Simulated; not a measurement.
**Question.** Monolayer Y2NO2 (M2XT2 MXene (fcc sites)-type, P-3m1 in the vacuum cell, 5 atoms) is relaxed in ferromagnetic order with the unnamed program at the r²SCAN+D4 level (PAW). What in-plane lattice and thickness result?

**Answer.** a = 3.558 Å; 4.43 Å between the outermost nuclei.

Electronic character in this order: metallic. Work function: 6.01 eV. Magnetic order: ferromagnetic. Net moment: 0.20 μB per atom.

The layer was typed in or built on a layer type; whether it exists free-standing was not checked. The r²SCAN+D4 relaxation kept the symmetry of its start; whether a distortion lowers the energy is not shown. The ferromagnetic state is not the ground state: on coarse meshes at nearly the same geometry, a striped antiferromagnetic order in a doubled cell came out slightly lower in energy, and it has a band gap of 0.44 eV. All values above are for the ferromagnetic state. Other orbital occupations within this spin state were not tried. No Hubbard U is applied.

Potentials: the later of the program's two PAW sets.
